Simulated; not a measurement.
N started on an O site next to an O vacancy in α-quartz SiO2, 71 atoms, charge −1

The calculation used DFT, PBEsol, PAW, plane waves.

Command:

```sh
dft run in.yaml --threads 2 --pin off --max-ram 30400MiB --runs-dir r --events-out ev --progress --plain --backend cuda --devices 0, --max-vram 18GiB
```

The input less its lattice and atoms:

```yaml
crystal:
  symmetry: { detect: false }
kpoints:
  mp_grid: { grid: [1, 1, 1], shift: [0.25, 0.25, 0.25] }
hamiltonian:
  xc: pbesol
total_charge: -1
scf:
  occupations: { method: fermi_dirac, width: 0.01 }
relax:
  f_tol: 0.03
  max_steps: 80
  escape_saddle: false
  adjacent_minimum: "off"
output:
  forces: true
  eigenvalues: true
  populations: true
  charged_corrections: { epsilon: 4.5 }
```

Start:

```
Si O N
1.0
     9.90164    0.00000    0.00000
    -4.95082    8.57507    0.00000
     0.00000    0.00000   10.88588
Si O N
24 46 1
Direct
  0.23575 0.99864 0.16581
  0.23109 0.99749 0.66492
  0.23840 0.50232 0.16448
  0.23708 0.49939 0.66500
  0.73918 0.99917 0.16366
  0.73480 0.00256 0.66732
  0.73432 0.49903 0.16625
  0.73689 0.50033 0.66647
  0.99739 0.23602 0.33400
  0.99800 0.23521 0.82976
  0.99975 0.73677 0.33331
  0.00079 0.73250 0.83440
  0.49763 0.23283 0.33296
  0.50417 0.23633 0.83475
  0.50012 0.73455 0.33254
  0.50452 0.73878 0.83092
  0.26953 0.26505 0.99981
  0.25866 0.26508 0.50243
  0.26693 0.76621 0.00043
  0.26670 0.76582 0.49807
  0.76429 0.26471 0.99887
  0.76487 0.26466 0.49802
  0.76438 0.76403 0.00072
  0.76608 0.76574 0.50173
  0.20191 0.13274 0.10550
  0.20589 0.13461 0.60622
  0.20944 0.63461 0.10696
  0.20669 0.63459 0.60752
  0.71026 0.13628 0.10824
  0.70907 0.13339 0.60695
  0.70451 0.63393 0.11085
  0.70519 0.63327 0.60876
  0.36353 0.07193 0.27113
  0.36695 0.07274 0.77220
  0.36845 0.57228 0.27557
  0.36905 0.57213 0.77609
  0.86641 0.07213 0.27457
  0.87010 0.07418 0.77497
  0.86134 0.56856 0.27278
  0.86694 0.56944 0.77063
  0.42757 0.29415 0.94105
  0.42574 0.79782 0.43804
  0.42859 0.79250 0.94284
  0.92271 0.29263 0.44103
  0.93003 0.29242 0.94050
  0.92557 0.79505 0.44002
  0.93149 0.79623 0.94020
  0.13270 0.20628 0.39070
  0.13295 0.20589 0.89253
  0.13221 0.70921 0.39050
  0.13117 0.70452 0.89174
  0.63446 0.21020 0.39213
  0.63207 0.20506 0.89365
  0.63204 0.70799 0.39466
  0.63152 0.70546 0.89474
  0.07562 0.36992 0.22869
  0.07098 0.36657 0.72429
  0.07435 0.86630 0.22339
  0.07324 0.86744 0.72654
  0.57483 0.36826 0.22675
  0.57551 0.36590 0.72754
  0.57364 0.86517 0.22894
  0.57556 0.86739 0.72304
  0.29685 0.42850 0.06051
  0.29153 0.92732 0.06008
  0.29386 0.92596 0.56286
  0.79251 0.42345 0.05991
  0.79623 0.42425 0.55806
  0.79479 0.92993 0.06283
  0.79839 0.92867 0.55684
  0.42943 0.29524 0.44293
```

Steps:

```tsv
step	energy less the first (eV)	largest force component (eV/Å)
start	0.000	3.330
1	-1.550	2.054
2	-2.571	0.581
3	-2.640	0.382
4	-2.662	0.184
5	-2.679	0.244
6	-2.696	0.073
7	-2.697	0.032
8	-2.697	0.022
```

End:

```
Si O N
1.0
     9.90164    0.00000    0.00000
    -4.95082    8.57507    0.00000
     0.00000    0.00000   10.88588
Si O N
24 46 1
Cartesian
  -2.5793 8.5625 1.8538
  -2.6112 8.5402 7.2823
  -0.1150 4.2851 1.8309
  0.1358 4.0171 7.0533
  7.3401 0.0839 1.8127
  7.2604 0.0066 7.2435
  4.7652 4.2829 1.8153
  4.7405 4.2850 7.2492
  -1.1682 2.0644 3.7160
  -1.1714 2.0369 9.0392
  6.2677 6.2761 3.6338
  6.2110 6.2962 9.0910
  3.6558 2.1296 3.7310
  3.7799 1.9961 9.0790
  1.3241 6.3966 3.5786
  1.3251 6.2148 8.9784
  1.2945 2.2143 0.0173
  1.3305 2.4256 5.6181
  -1.1708 6.5234 10.8723
  -1.1001 6.4674 5.4066
  6.2737 2.3522 10.8637
  6.1703 2.2647 5.4199
  3.7529 6.5681 0.0199
  3.7916 6.5899 5.4448
  1.3775 1.0541 1.1382
  1.4129 1.1177 6.6604
  -1.0780 5.3856 1.1377
  -0.7707 5.1848 6.3313
  6.4350 1.2523 1.1580
  6.2954 1.1234 6.5830
  3.8154 5.4543 1.1975
  3.8229 5.4626 6.6139
  3.1931 0.6853 3.0433
  3.3255 0.5860 8.4274
  0.8188 4.9963 2.9464
  0.9711 4.8089 8.2530
  8.2800 0.6677 2.9994
  8.1437 0.6436 8.4485
  5.7077 4.9016 2.9885
  5.6880 4.9241 8.4144
  2.7449 2.4645 10.2345
  0.2736 6.9401 4.6840
  0.2511 6.6746 10.1116
  7.6200 2.5631 4.7737
  7.7036 2.6321 10.1538
  5.2647 6.7954 4.8033
  5.2172 6.7927 10.2663
  0.2055 1.8809 4.5104
  0.2483 1.7374 9.7604
  -2.1771 6.0016 4.2817
  -2.2398 6.0425 9.7552
  5.1899 1.7737 4.2463
  5.2429 1.7841 9.7445
  2.7685 6.1606 4.2643
  2.7535 6.0592 9.7336
  -1.0500 3.1705 2.5254
  -0.9891 3.1066 7.8461
  -3.5245 7.3841 2.4568
  -3.6062 7.4527 7.9671
  3.8579 3.0977 2.3936
  3.8165 3.1580 7.9515
  1.4162 7.5078 2.4029
  1.3976 7.3883 7.8551
  0.8177 3.6104 0.6870
  -1.6009 7.9188 0.7027
  -1.6722 7.7392 6.2248
  5.7280 3.7386 0.6122
  5.7065 3.6522 6.1219
  3.2931 7.9931 0.6390
  3.3070 7.9891 6.1063
  2.7528 2.8126 4.9137
```

The run converged.

Time: 17 s of wall time on one NVIDIA H100 with 2 processor threads, on a host shared with other runs; peak host memory 1.3 GiB.

(1) How much energy did the relaxation gain, and which atom moved most?

The one k point has no symmetry partners, which can distort the end along one axis.

Answers

(1) 2.70 eV in 8 steps, from a start with small random displacements; atom 28 (O) moved 0.50 Å, the median atom 0.08 Å (drift of the whole cell removed).
